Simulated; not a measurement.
hypothetical CeO₂ (CdI2 type)

```yaml
crystal:
  lattice:
    - [3.59394, 0.00000, 0.00000]
    - [-1.79697, 3.11244, 0.00000]
    - [0.00000, 0.00000, 4.41041]
  atoms:
    - { symbol: Ce, position: [0.00000, 0.00000, 0.00000] }
    - { symbol: O, position: [0.33333, 0.66667, 0.20466] }
    - { symbol: O, position: [0.66667, 0.33333, 0.79534] }
```

The volume is varied about the relaxed value V₀ at fixed cell shape. The atoms relax within the cell's symmetry.

All values below come from r2SCAN+rVV10 (plane waves to 500 eV, PAW, scalar-relativistic). k mesh 11×11×8 (Γ-centred), Fermi-Dirac smearing 0.05 eV. Energies are smeared free energies. Stress and pressure are positive under compression. With the shape held, the modulus is that of even scaling; a crystal free to change shape is softer. CeO2 is run without spin polarisation. CeO2 was placed on the CdI2 prototype; in this space group it isn't among the measured cells at hand, so it is a hypothetical phase, unless it forms under other conditions; the measured ambient cells at hand have space group No. 225. CeO2 was relaxed with its symmetry unable to fall. The filling of the f shell was not checked against other fillings, so treat energies with care. ΔE is measured from the relaxed starting cell.

| V (Å³/atom) | ΔE (meV/atom) |
|---|---|
| 15.458 | 19.7 |
| 15.656 | 12.4 |
| 15.853 | 6.8 |
| 16.050 | withheld |
| 16.248 | 0.7 |
| 16.445 | 0.0 |
| 16.642 | 0.7 |
| 16.840 | 2.8 |
| 17.037 | 6.1 |
| 17.234 | 10.6 |
| 17.432 | 16.3 |

### Question
Fit a third-order Birch-Murnaghan form (E₀, V₀, B₀, B₀′ free) to the given rows and predict ΔE at V = 16.050.

### Answer
Least squares on the 10 given rows: ΔE = E₀ + (9V₀B₀/16)·y²·[2 + (B₀′ − 4)y], y = (V₀/V)^(2/3) − 1, with V₀ = 16.444 Å³/atom, B₀ = 96.72 GPa (160.2 GPa = 1 eV/Å³; the term in eV is multiplied by 1000), B₀′ = 3.83, E₀ = 0.00 meV/atom; root-mean-square residual 0.03 meV/atom. At 16.050 the fit gives 3.0 meV/atom; the calculation gives 3.0 meV/atom, the same to the digits shown. For the pressure the fit gives 2.46 GPa against the computed 2.48 GPa.

(A scan under strain: stresses follow from slopes of the energy per volume, elastic moduli from its curvatures.)
